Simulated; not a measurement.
GdMg₃ in space group Fm-3m (No. 225; Gd on 4a, Mg on 4b, Mg on 8c), r²SCAN (plane waves, PAW), all energies at zero smearing, with the estimated change up to a 700 eV cutoff added, with one set of potentials and settings (totals compare only within such a set). Cell of 4 atoms (1 Gd, 3 Mg): -15125.779 eV.

| element | reference phase | E (eV/atom) |
|---|---|---|
| Gd | P6_3/mmc, 2 atoms in the cell, spin-polarised | -9346.2400 |
| Mg | P6_3/mmc, 2 atoms in the cell | -1926.4086 |

Formation energy per atom, worked out: (-15125.779 − 1×(-9346.2400) − 3×(-1926.4086))/4 = -0.078 eV/atom (-8 kJ per mol of atoms), at 0 K, without zero-point energy or fitted corrections.

The workflow started from an entry of the Crystallography Open Database (COD). Whether it is the stable phase at ambient conditions was not checked. Symmetry was held in the r²SCAN relaxation; its stability against distortions is not shown here. Spin order of the final state: ferromagnetic, the only order run, not a proven ground state. The cell computed holds one magnetic atom, so no antiferromagnetic order was within reach. The 4f shell is in the valence, and the state reached may lie above the lowest one. Other orbital occupations within this spin state were not tried. No Hubbard U is applied. The references are the lowest solids computed at this level, not always the standard phases. Spin–orbit coupling is left out wherever it is not named.

Potentials: the later of the program's two PAW sets.
